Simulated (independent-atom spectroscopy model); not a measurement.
## X-ray reflectivity of Ir / Ru / La / InP

Calculated: specular X-ray reflectivity by Parratt recursion with Névot-Croce roughness and Henke factors; no beam divergence or background; θ is the grazing angle of incidence, not 2θ. Photon energy 8047.8 eV; layers from the top.

| layer | density (g/cm³) | thickness (nm) | roughness of its top (nm) |
| --- | --- | --- | --- |
| Ir | 19.87 | 51.9 | 0.89 |
| Ru | 11.9 | 3.37 | 0.92 |
| La | 5.6 | 7.87 | 0.33 |
| InP | 4.81 | substrate | 0.5 |

```tsv
θ (°)	log₁₀ R
0.07	-0.01
0.09	-0.01
0.11	-0.02
0.13	-0.02
0.15	-0.03
0.17	-0.03
0.19	-0.03
0.21	-0.04
0.23	-0.04
0.25	-0.05
0.27	-0.05
0.29	-0.05
0.31	-0.06
0.33	-0.07
0.35	-0.07
0.37	-0.08
0.39	-0.09
0.41	-0.10
0.43	-0.11
0.45	-0.12
0.47	-0.14
0.49	-0.16
0.51	-0.19
0.53	-0.24
0.55	-0.33
0.57	-0.48
0.59	-0.66
0.61	-0.84
0.63	-0.97
0.65	-1.12
0.67	-1.22
0.69	-1.35
0.71	-1.44
0.73	-1.55
0.75	-1.64
0.77	-1.73
0.79	-1.83
0.81	-1.88
0.83	-2.01
0.85	-2.08
0.87	-2.09
0.89	-2.26
0.91	-2.33
0.93	-2.29
0.95	-2.45
0.97	-2.63
0.99	-2.50
1.01	-2.57
1.03	-2.90
1.05	-2.79
```

The reflectivity stays below one half from 0.55° on. Away from its ends the grid shows 3 minima deeper than 0.02 in log₁₀ R, and log₁₀ R is -2.8 at 1.05°. Above the critical angle this step would barely resolve the fastest fringes.
